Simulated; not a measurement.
## How far is this Be5H from the hull?

Method: DFT PBE, scalar-relativistic, plane waves, PAW. Settings: cutoff 420 eV, Γ-centred meshes spaced at most about 0.3 Å⁻¹, and about 0.25 Å⁻¹ or finer for metals (2π included), Gaussian smearing. No spin polarisation.

The zero of energy is the elements' standard structures at the same level (H₂ as a molecule); no fitted shifts are applied.

These are static total energies at zero pressure. With hydrogen, zero-point motion can shift formation energies by some tens of meV/atom.

The competitors are the elements and 1 reference phase of this chemical system (from databases or known types: BeH2), relaxed at the same level; other known phases may be missing.

The candidate was reached from: Mg5Cu type (P-62m).

```
CELL_PARAMETERS angstrom
3.86595 0.00000 0.00000
-1.93297 3.34801 0.00000
0.00000 0.00000 3.50258
ATOMIC_POSITIONS crystal
Be 0.66667 0.33333 0.50000
Be 0.32799 0.00000 0.00000
Be 0.67201 0.67201 0.00000
Be 0.00000 0.32799 0.00000
Be 0.33333 0.66667 0.50000
H 0.00000 0.00000 0.50000
```

**Question.** Into what would it decompose?

**Answer.** Its formation energy is 0.389 eV/atom. The lowest competing mixture at this composition is this:

```json
{"phase": "Be", "space group": "-", "source": "element", "share of atoms": "0.7500", "ΔE_f (eV/atom)": "0.000"}
{"phase": "BeH2", "space group": "Ibam (No. 72)", "source": "Materials Project", "share of atoms": "0.2500", "ΔE_f (eV/atom)": "-0.053"}
```

The mixture lies at -0.013 eV/atom, and the candidate lies 0.40 eV/atom above it. The candidate matches no cell in the subsets of the Crystallography Open Database and the Materials Project at hand. The margin is far too high for a likely synthesis.
